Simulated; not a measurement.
CaI$_{2}$:
```
CaI2
1.0
    4.48979     0.00000     0.00000
   -2.24490     3.88828     0.00000
    0.00000     0.00000     7.05712
Ca I
1 2
Cartesian
  0.00000   0.00000   0.00000
  0.00000   2.59218   1.76578
  2.24490   1.29609   5.29134
```

This is the r²SCAN+D4-relaxed structure.

Problem. All from r²SCAN+D4 in a plane-wave PAW code, unless another level is named. Predict the Bader charges.

Solution. Ca +1.52, I -0.76 e.

Space group P-3m1 (CdI2 type). The workflow started from a Materials Project entry (that database holds measured and hypothetical structures alike); the Crystallography Open Database files this formula in space group No. 164, but the cells were not matched. Its standing as an ambient phase is unchecked. The cell was relaxed with r²SCAN+D4 under the symmetry of its start; whether a distortion lowers the energy is not shown. Spin–orbit coupling is left out wherever it is not named.

Potentials: the later of the program's two PAW sets.
